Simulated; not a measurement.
Cs (bcc (W type), space group No. 229) at seven volumes, the unnamed program at the PBEsol level (PAW), scaled uniformly. One row is withheld.

```
V (Å³/atom)  P (GPa)
-----------  -------
98.831          0.22
102.089         0.14
105.347         0.07
108.605         0.00
111.863            ?
115.121        -0.11
118.379        -0.15
```

Problem. Fit the shown pressures and predict the withheld one.

Solution. P = (3/2)B₀(x^(7/2) − x^(5/2))[1 + (3/4)(B′ − 4)(x − 1)] with x = (V₀/V)^(2/3). Least squares on the six rows gives V₀ = 108.716 Å³/atom, B₀ = 2.0 GPa, B′ = 2.87. At V = 111.863, x = 0.9812 and P = -0.05 GPa. The run itself gave -0.06 GPa.

Space group Im-3m (bcc (W type)). The PBEsol relaxation kept the symmetry of its start. Scalar-relativistic: spin–orbit coupling is off unless named, which matters more the heavier the elements.

Potentials: the later of the program's two PAW sets.
